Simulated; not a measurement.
A run. Input:

Input:
```yaml
crystal:
  lattice:
    - [-2.1654293327, 2.1654293327, 7.1793247873]
    - [2.1654293327, -2.1654293327, 7.1793247873]
    - [2.1654293327, 2.1654293327, -7.1793247873]
  atoms:
    - { symbol: La, position: [0.8744954312, 0.3744954312, 0.5] }
    - { symbol: La, position: [0.1244954312, 0.1244954312, 0.0] }
    - { symbol: Ga, position: [0.2917003515, 0.7917003515, 0.5] }
    - { symbol: Ga, position: [0.5417003515, 0.5417003515, 0.0] }
    - { symbol: Si, position: [0.7087942173, 0.7087942173, 0.0] }
    - { symbol: Si, position: [0.4587942173, 0.9587942173, 0.5] }
kpoints:
  mp_grid: { grid: [13, 13, 13] }
hamiltonian:
  xc: r2scan
  pseudopotentials: { paw: { folder: ./paw }, kind: paw }
scf:
  occupations: { method: gaussian, width: 0.05 }
relax:
  f_tol: 0.01
  max_steps: 60
  cell: { stress_tol: 0.008 }
output: { eigenvalues: true }
```

Output (shortened):

```
basis.fft_grid_basis auto: the FFT boxes are laid along the combinations [[1, 0, 1], [0, 1, 1], [0, 0, 1]] of the cell's own vectors, 4.331, 4.331 and 7.805 Å …
Pseudopotential: La, paw, valence charge 11
Pseudopotential: Ga, paw, valence charge 13
Pseudopotential: Si, paw, valence charge 4
Functional definition: r2SCAN
Crystal: 6 atoms, lattice volume = 134.658 Å³
Basis set: ecut = 500 eV, 3395 PW (Γ), FFT grids on a1+a3, a2+a3, a3, exchange–correlation on 128×128×240 points (64 copies of the dense FFT grid, shifted against one another)
Bands: 34, of which v1, the nominal top of the filled ones, is band 28 counted from 1 (27 counted from 0)
Symmetry: 8 space group operations
Space group: I41md (ITA 109), of the structure as read, at distance tolerance 5.1e-5 Å
k-points: 196 of 2197 (time reversal used)
SCF iter   1: F=—  HF=-21393.300387 eV  |F-HF|=—  |Δ(HF+E_count)|=         —  Δρ=3.56e-2  dr2=2.11e0  dr2_τ=2.50e-2  ethr=3.10e-3  ⟨swp⟩=7.0  Hψ=32987  notcnv=0
preconditioner: auto → Kerker (q_TF=auto, 2.357 Å⁻¹)
SCF iter   2: F=—  HF=-21393.190267 eV  |F-HF|=—  |Δ(HF+E_count)|=   1.10e-1  Δρ=2.03e-2  dr2=4.42e-1  dr2_τ=5.98e-3  ethr=3.10e-3  ⟨swp⟩=3.0  Hψ=13623  notcnv=0  defer=294
SCF iter   3: F=—  HF=-21393.247965 eV  |F-HF|=—  |Δ(HF+E_count)|=   5.77e-2  Δρ=1.00e-2  dr2=1.42e-1  dr2_τ=9.82e-4  ethr=7.89e-4  ⟨swp⟩=3.1  Hψ=11874  notcnv=0  defer=294
SCF iter   4: F=—  HF=-21393.276777 eV  |F-HF|=—  |Δ(HF+E_count)|=   2.88e-2  Δρ=3.26e-3  dr2=7.53e-3  dr2_τ=4.88e-5  ethr=2.54e-4  ⟨swp⟩=3.7  Hψ=12256  notcnv=0  defer=294
SCF iter   5: F=—  HF=-21393.281448 eV  |F-HF|=—  |Δ(HF+E_count)|=   4.67e-3  Δρ=6.86e-4  dr2=7.83e-4  dr2_τ=2.11e-5  ethr=1.34e-5  ⟨swp⟩=2.5  Hψ=12779  notcnv=0  defer=294
SCF iter   6: F=—  HF=-21393.281591 eV  |F-HF|=—  |Δ(HF+E_count)|=   1.43e-4  Δρ=2.45e-4  dr2=1.33e-4  dr2_τ=5.79e-7  ethr=1.40e-6  ⟨swp⟩=2.0  Hψ=10334  notcnv=0  defer=294
SCF iter   7: F=—  HF=-21393.281666 eV  |F-HF|=—  |Δ(HF+E_count)|=   7.50e-5  Δρ=5.68e-5  dr2=6.50e-6  dr2_τ=5.56e-8  ethr=2.38e-7  ⟨swp⟩=2.0  Hψ=10312  notcnv=0  defer=294
SCF iter   8: F=—  HF=-21393.281674 eV  |F-HF|=—  |Δ(HF+E_count)|=   7.76e-6  Δρ=1.81e-5  dr2=5.36e-7  dr2_τ=2.44e-9  ethr=1.16e-8  ⟨swp⟩=2.0  Hψ=11789  notcnv=0  defer=294
SCF iter   9: F=-21393.281674 eV  HF=-21393.281674 eV  |F-HF|=9.70e-9  |Δ(HF+E_count)|=   4.17e-7  Δρ=4.64e-6  dr2=3.25e-8  dr2_τ=3.04e-10  ethr=1.79e-10  ⟨swp⟩=15.4  Hψ=35971  notcnv=0
SCF 1 converged in 9 iterations: F = -21393.281674 eV  dr2 = 3.25e-8
relax step   1: F+E_penalty+E_count = -21393.28167427 eV  Δ(F+E_penalty+E_count) = +0.000e0 eV  max|allowed force component| = 1.036e-2 eV/Å  Δτ_max = 0.0000 Å  P = -0.031 GPa  Ω = 134.658 Å³  (9 SCF iters, dr2 threshold 1.00e-7 eV, accepted)
Crystal: 6 atoms, lattice volume = 134.580 Å³
iter 1 solved again at ethr=3.07e-8 eV; its pass at ethr=3.10e-3 eV (dr2=1.72e-5 eV) is discarded
SCF iter   1: F=—  HF=-21393.281638 eV  |F-HF|=—  |Δ(HF+E_count)|=         —  Δρ=1.07e-4  dr2=1.61e-5  dr2_τ=2.07e-5  ethr=3.07e-8  ⟨swp⟩=3.0  Hψ=45333  notcnv=0
preconditioner: auto → Kerker (q_TF=auto, 2.357 Å⁻¹)
SCF iter   2: F=—  HF=-21393.281711 eV  |F-HF|=—  |Δ(HF+E_count)|=   7.31e-5  Δρ=5.98e-5  dr2=4.73e-6  dr2_τ=6.32e-8  ethr=2.88e-8  ⟨swp⟩=2.0  Hψ=12162  notcnv=0
SCF iter   3: F=—  HF=-21393.281709 eV  |F-HF|=—  |Δ(HF+E_count)|=   1.96e-6  Δρ=1.46e-5  dr2=5.70e-7  dr2_τ=6.70e-9  ethr=8.45e-9  ⟨swp⟩=2.2  Hψ=9210  notcnv=0
SCF iter   4: F=—  HF=-21393.281709 eV  |F-HF|=—  |Δ(HF+E_count)|=   3.15e-8  Δρ=7.57e-6  dr2=1.03e-7  dr2_τ=1.50e-9  ethr=1.02e-9  ⟨swp⟩=2.0  Hψ=10595  notcnv=0
SCF iter   5: F=—  HF=-21393.281709 eV  |F-HF|=—  |Δ(HF+E_count)|=   3.57e-9  Δρ=4.58e-6  dr2=3.73e-8  dr2_τ=5.78e-10  ethr=1.83e-10  ⟨swp⟩=2.1  Hψ=9713  notcnv=0
SCF iter   6: F=-21393.281709 eV  HF=-21393.281709 eV  |F-HF|=7.86e-10  |Δ(HF+E_count)|=   1.11e-8  Δρ=1.19e-6  dr2=2.10e-9  dr2_τ=3.28e-11  ethr=1.20e-11  ⟨swp⟩=3.1  Hψ=30532  notcnv=0
SCF 2 converged in 6 iterations: F = -21393.281709 eV  dr2 = 2.10e-9
relax step   2: F+E_penalty+E_count = -21393.28170929 eV  Δ(F+E_penalty+E_count) = -3.502e-5 eV  max|allowed force component| = 5.092e-3 eV/Å  Δτ_max = 0.0014 Å  P = +0.008 GPa  Ω = 134.580 Å³  energy of the carried Pulay correction = +1.665e-5 eV  (6 SCF …
Crystal: 6 atoms, lattice volume = 134.589 Å³
iter 1 solved again at ethr=3.46e-9 eV; its pass at ethr=3.10e-3 eV (dr2=1.94e-6 eV) is discarded
SCF iter   1: F=—  HF=-21393.281704 eV  |F-HF|=—  |Δ(HF+E_count)|=         —  Δρ=3.52e-5  dr2=1.98e-6  dr2_τ=2.16e-6  ethr=3.46e-9  ⟨swp⟩=3.0  Hψ=45015  notcnv=0
preconditioner: auto → Kerker (q_TF=auto, 2.357 Å⁻¹)
SCF iter   2: F=—  HF=-21393.281712 eV  |F-HF|=—  |Δ(HF+E_count)|=   8.29e-6  Δρ=1.90e-5  dr2=6.31e-7  dr2_τ=7.49e-9  ethr=3.46e-9  ⟨swp⟩=2.0  Hψ=12161  notcnv=0
SCF iter   3: F=—  HF=-21393.281712 eV  |F-HF|=—  |Δ(HF+E_count)|=   1.12e-7  Δρ=4.40e-6  dr2=5.87e-8  dr2_τ=1.09e-9  ethr=1.13e-9  ⟨swp⟩=2.0  Hψ=8482  notcnv=0
SCF iter   4: F=—  HF=-21393.281712 eV  |F-HF|=—  |Δ(HF+E_count)|=   2.70e-9  Δρ=2.23e-6  dr2=1.11e-8  dr2_τ=1.72e-10  ethr=1.05e-10  ⟨swp⟩=2.0  Hψ=8621  notcnv=0
SCF iter   5: F=-21393.281712 eV  HF=-21393.281712 eV  |F-HF|=5.31e-10  |Δ(HF+E_count)|=   3.91e-9  Δρ=8.99e-7  dr2=1.12e-9  dr2_τ=1.75e-11  ethr=2.00e-12  ⟨swp⟩=3.1  Hψ=30257  notcnv=0
SCF 3 converged in 5 iterations: F = -21393.281712 eV  dr2 = 1.12e-9
relax step   3: F+E_penalty+E_count = -21393.28171216 eV  Δ(F+E_penalty+E_count) = -2.866e-6 eV  max|allowed force component| = 7.376e-4 eV/Å  Δτ_max = 0.0006 Å  P = +0.001 GPa  Ω = 134.589 Å³  energy of the carried Pulay correction = +1.472e-5 eV  (5 SCF …
Crystal: 6 atoms, lattice volume = 134.589 Å³
iter 1 solved again at ethr=2.25e-7 eV; its pass at ethr=3.10e-3 eV (dr2=1.26e-4 eV) is discarded
SCF iter   1: F=—  HF=-21393.281695 eV  |F-HF|=—  |Δ(HF+E_count)|=         —  Δρ=9.59e-7  dr2=1.11e-9  dr2_τ=2.48e-10  ethr=2.25e-7  ⟨swp⟩=3.2  Hψ=53697  notcnv=0
preconditioner: auto → Kerker (q_TF=auto, 2.357 Å⁻¹)
SCF iter   2: F=—  HF=-21393.281695 eV  |F-HF|=—  |Δ(HF+E_count)|=   8.37e-7  Δρ=8.07e-7  dr2=7.69e-10  dr2_τ=2.29e-11  ethr=1.99e-12  ⟨swp⟩=4.0  Hψ=18553  notcnv=0
SCF iter   3: F=—  HF=-21393.281695 eV  |F-HF|=—  |Δ(HF+E_count)|=  1.38e-10  Δρ=4.39e-7  dr2=3.07e-10  dr2_τ=6.79e-12  ethr=1.37e-12  ⟨swp⟩=2.0  Hψ=10520  notcnv=0
SCF iter   4: F=—  HF=-21393.281695 eV  |F-HF|=—  |Δ(HF+E_count)|=  1.09e-10  Δρ=9.41e-8  dr2=1.53e-11  dr2_τ=6.41e-13  ethr=1.00e-12  ⟨swp⟩=2.4  Hψ=10342  notcnv=0
SCF iter   5: F=—  HF=-21393.281695 eV  |F-HF|=—  |Δ(HF+E_count)|=  7.28e-12  Δρ=5.71e-8  dr2=4.74e-12  dr2_τ=7.07e-14  ethr=1.00e-12  ⟨swp⟩=1.0  Hψ=6664  notcnv=0
SCF iter   6: F=-21393.281695 eV  HF=-21393.281695 eV  |F-HF|=0.00e0  |Δ(HF+E_count)|=  7.28e-12  Δρ=1.01e-8  dr2=9.53e-14  dr2_τ=2.53e-15  ethr=1.00e-12  ⟨swp⟩=8.9  Hψ=33443  notcnv=0
SCF 4 converged in 6 iterations: F = -21393.281695 eV  dr2 = 9.53e-14
relax step   4: F+E_penalty+E_count = -21393.28169538 eV  Δ(F+E_penalty+E_count) = +1.678e-5 eV  max|allowed force component| = 7.368e-4 eV/Å  Δτ_max = 0.0000 Å  P = +0.001 GPa  Ω = 134.589 Å³  stress off target by 2.57e-3 GPa  SCF on the basis re-selected at …
basis re-selected at this cell: Δ(F+E_penalty+E_count) = +1.678e-5 eV, ΔP =  0.000 GPa vs the last step
the relaxation is at rest under the 8 symmetry operations that the run kept from its start: a minimum is not shown …
SCF converged after 6 iterations
Stability not checked: this state was not tested for a lower state beside it, because too few of the mixer's solves of this state at the end of the SCF gave a …
Free energy (F): -21393.281695 eV
Harris-Foulkes:  -21393.281695 eV  (|F-HF|=0.00e0)
Internal energy: -21393.279403 eV  (E = F + TS)
E sigma→0 (E₀):  -21393.280549 eV
Entropy (-TS):   -0.002292 eV (-0.382 meV/atom)
Fermi energy:    11.045159 eV
--- Per-component energies (eV) ---
  E_band       = -117.278519
  E_kinetic    = 676.664251
  E_local      = -3716.062864  (includes V_loc(G=0)·N_el)
  E_nonlocal   = 30.532729
  E_hartree    = 2192.989702
  E_xc         = -492.164509
  E_vxc        = -534.140185  (∫ρ·V_xc dr)
  E_paw        = -15922.692807  (= ΣΔE_a)
  E_vpaw       = -986.153475  (= ΣTr[D̂ρ^β])
  E_aug_tail   = 0.000099  (compensation charges beyond the density's cutoff)
  E_vtau       = 25.901515  (kinetic-family band-sum trace: ∫τ·v_τ [+ j·A + Jᵃ·Aᵃ] dr)
  E_ewald      = -4161.223453
  E_core_change = -1.322551  (= ΣΔE_core)
  E_smearing   = -0.002292  (= −TS)
  E_closure    =  0.000000  (closes the sum)
  Σ components = -21393.281695   (vs F -21393.281695, Δ=0.00e0)
  [band-id]    e_kinetic+e_local+e_nonlocal+2·e_hartree+e_vxc+e_vpaw+e_augmentation_tail+e_vtau = -117.278526   (vs E_band -117.278519, Δ=-6.87e-6)
--- Forces (eV/Å), atoms counted from 1 ---
  atom   1  La     0.00000000     0.00000000     0.00006712
  atom   2  La     0.00000000     0.00000000     0.00006712
  atom   3  Ga     0.00000000     0.00000000    -0.00073678
  atom   4  Ga     0.00000000     0.00000000    -0.00073678
  atom   5  Si     0.00000000     0.00000000     0.00066974
  atom   6  Si     0.00000000     0.00000000     0.00066974
  max |Σ_I F_I| component: 1.64e-7 eV/Å
--- Stress (GPa, compression-positive) ---
        0.000725       0.000000       0.000000
        0.000000       0.000725       0.000000
        0.000000       0.000000       0.002567
  P = ⅓ Tr σ = 0.0013 GPa (0.013 kbar)
--- Band table (eV; the first three rows and the last of 196) ---
  k-point 0: bands = ["-22.7602", "-22.7193", "-6.4125", "-6.0312", "-6.0312", "-6.0044", "-6.0044", "-5.8837", "-4.4643", "-4.4320", "-4.4158", "-4.4158", "-4.3827", "-4.3531", "-4.3450", "-4.3406", "-4.3220", "-4.3220", "0.1160", "2.6620", "3.5558", …
  k-point 1: bands = ["-22.7579", "-22.7183", "-6.3970", "-6.0516", "-6.0490", "-6.0344", "-6.0180", "-5.8811", "-4.4642", "-4.4334", "-4.4193", "-4.4157", "-4.3796", "-4.3537", "-4.3452", "-4.3379", "-4.3201", "-4.3198", "0.2362", "2.6710", "3.6188", …
  k-point 2: bands = ["-22.7514", "-22.7156", "-6.3554", "-6.1116", "-6.0978", "-6.0946", "-6.0541", "-5.8801", "-4.4637", "-4.4375", "-4.4263", "-4.4151", "-4.3715", "-4.3548", "-4.3402", "-4.3326", "-4.3187", "-4.3155", "0.5568", "2.6958", "3.7329", …
  k-point 195: bands = ["-22.7393", "-22.7388", "-6.1768", "-6.1608", "-6.0665", "-6.0587", "-5.9887", "-5.9744", "-4.4535", "-4.4515", "-4.4155", "-4.4144", "-4.3640", "-4.3634", "-4.3438", "-4.3406", "-4.3239", "-4.3208", "1.0043", "1.0198", "6.0087", …
--- Relaxed structure (3 steps of the walk, 3 accepted, 1 SCFs on fresh bases) ---
  F+E_penalty+E_count = -21393.28169538 eV   max|allowed force component| = 7.368e-4 eV/Å   (the final SCF, on the basis selected at the relaxed cell)
  cell:  # Å, volume = 134.5892 Å³
    - [-2.1647670049007095, 2.1647670049007095, 7.1800584197209325]
    - [2.1647670049007095, -2.1647670049007095, 7.1800584197209325]
    - [2.1647670049007095, 2.1647670049007095, -7.1800584197209325]
  atoms:
    - { symbol: La, position: [0.8745556045607965, 0.37455560456079656, 0.5] }
    - { symbol: La, position: [0.12455560456079662, 0.12455560456079662, 0.0] }
    - { symbol: Ga, position: [0.2916529577546782, 0.791652957754678, 0.49999999999999994] }
    - { symbol: Ga, position: [0.5416529577546781, 0.5416529577546781, 0.0] }
    - { symbol: Si, position: [0.7087814376845253, 0.7087814376845253, 0.0] }
    - { symbol: Si, position: [0.45878143768452523, 0.9587814376845252, 0.5] }
```

Cost: about 13 core-minutes (a rough figure) on shared cores.

Space group I4_1md. The first step of the workflow began from a Materials Project structure, measured or hypothetical; the Crystallography Open Database copy checked does not list it. With Ga and Si taken as one species the cell has the higher symmetry I4_1/amd, so it may be an ordered model of a mixed-site phase. Its standing as an ambient phase is unchecked. Symmetry was held in the r²SCAN relaxation; its stability against distortions is not shown here. Scalar-relativistic: spin–orbit coupling is off unless named, which matters more the heavier the elements.

Potentials: the earlier of the program's two PAW sets. The files were generated under PBE; for other functionals the program regenerates the frozen cores, and for LDA and PBEsol the local potential too.

The program is a plane-wave DFT code.
